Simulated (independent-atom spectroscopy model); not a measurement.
Calculated thin-foil intensities (RBEB ionisation, xraylib yields and rates) for an ideal detector. Only a fixed set of main lines is modelled (Kα, Kβ; from Sc Lℓ, Lη, Lα, Lβ1-4,6,15, Lγ1-3; from Gd Mα and Mβ, which are rough), and Siegbahn partners within 80 eV are merged at their weighted mean. Lines under 0.5 % are left out. Conditions: 200 keV beam, spectrum up to 20 keV.

Question: Which composition gives this spectrum?

```
energy (keV)  relative intensity
       0.348                 3.2
       0.353                 1.6
       0.396                 3.5
       0.400                 1.8
       0.468                0.97
       2.905                 3.7
       3.112                 1.1
       3.286               100.0
       3.487                39.2
       3.559                10.1
       3.608                0.74
       3.714                11.0
       3.922                 4.4
       4.089                33.5
       4.160                 1.9
       4.460                 4.3
```

In this model the signal per atom, relative to the largest, is 1.00 for the peak at 4.089, 0.996 for the peak at 3.286.

A. Sc₃In
B. Sc₂In
C. ScIn₂
D. ScIn₃

Answer: D. Assignments: 0.348 Sc Lℓ, 0.353 Sc Lη, 0.396 Sc Lα1,2, 0.400 Sc Lβ1, 0.468 Sc Lβ3,4, 2.905 In Lℓ, 3.112 In Lη, 3.286 In Lα1,2, 3.487 In Lβ1, 3.559 In Lβ3,4, 3.608 In Lβ6, 3.714 In Lβ2,15, 3.922 In Lγ1, 4.089 Sc Kα1,2, 4.160 In Lγ2,3, 4.460 Sc Kβ1,3. Intensity over signal per atom gives Sc 33.5/1.00 ≈ 33, In 100.0/0.996 ≈ 100, in the ratio 1 : 3.
